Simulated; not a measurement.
With PBEsol (plane waves, PAW), Co₂N in the orthorhombic phase (Pnnm; Co on 4g, N on 2a) relaxes to a = 4.223 Å, b = 4.484 Å, c = 2.791 Å. N has 6 nearest neighbours from 1.85 Å (octahedral). Against the elements it lies at -0.059 eV/atom, with no fitted shifts.

Electronic character: metallic (no gap). The magnetic state found is non-magnetic (starting moments vanished).

The bulk modulus is 275 GPa. Bader charges are Co +0.57, N -1.14 e.

The workflow started from an entry of the Crystallography Open Database (COD). Its standing as an ambient phase is unchecked. The PBEsol relaxation kept the symmetry of its start; whether a distortion lowers the energy is not shown. The workflow began spin-polarised and lost its moments. The references are the lowest solids computed at this level, not always the standard phases (solids in place of the gases).

Potentials: the later of the program's two PAW sets.
